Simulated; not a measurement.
Monolayer Hf₂CF₂ (M2XT2 MXene (fcc sites)-type, P-3m1 in the vacuum cell, 5 atoms) under equal strain ε along x and y, atoms relaxed, PBE in a plane-wave PAW code. Strained cells keep size and symmetry, so buckling is not allowed; words on stability below refer to the unstrained layer.

| ε (%) | tension xx (N/m) |
|---|---|
| -4 | -9.06 |
| -2 | ? |
| 0 | 0.01 |
| 2 | 4.43 |
| 4 | 8.24 |

Fit the shown tensions and predict the withheld one.

A parabola gives σ = 0.10 + 217.0ε + (-308)ε² N/m, whose slope estimates C11 + C12. At ε = -0.02 that is -4.36 N/m. The run itself gave -4.91 N/m. So the tension does not follow one parabola over this range, and the fitted slope is only a rough estimate of C11 + C12.

The layer was typed in or built on a layer type; whether it exists free-standing was not checked. The cell was relaxed with PBE under the symmetry of its start; whether a distortion lowers the energy is not shown. No spin polarisation was allowed. Spin–orbit coupling is left out wherever it is not named.

Potentials: the later of the program's two PAW sets.
